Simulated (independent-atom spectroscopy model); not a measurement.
Simulated: angle-resolved photoelectron peak ratio of a uniform film on a substrate, with effective attenuation lengths from TPP-2M inelastic mean free paths (nominal band gaps) corrected for elastic scattering by the single-scattering albedo, Dirac-Hartree-Slater cross sections, magic-angle geometry in the dipole approximation. Angles are from the surface normal. Film Zr (6.46 g/cm³) on SiO₂ (2.2 g/cm³), photon energy 5414.7 eV, peaks Zr 2p3/2 (film) and Si 1s (substrate).

Attenuation lengths: 4.78 nm for the film peak in the film, 5.30 nm for the substrate peak in the film and 8.08 nm in the substrate.

Q: The model is R = R∞·[1 − exp(−d/(L_f cos θ))]/exp(−d/(L_s cos θ)), with L_f and L_s the lengths of the film and substrate peaks in the film, and R∞ = 3.030 the ratio of the two bulk signals. How thick is the film?

```
emission angle (°)  film/substrate ratio
                 0                  1.88
                10                  1.92
                20                  2.03
                30                  2.25
                40                  2.63
                45                  2.92
                50                  3.32
                55                  3.89
```

A: d = 2.4 nm. At normal emission 1 − exp(−d/L_f) = 0.394 and exp(−d/L_s) = 0.636, which gives R ≈ 1.88.
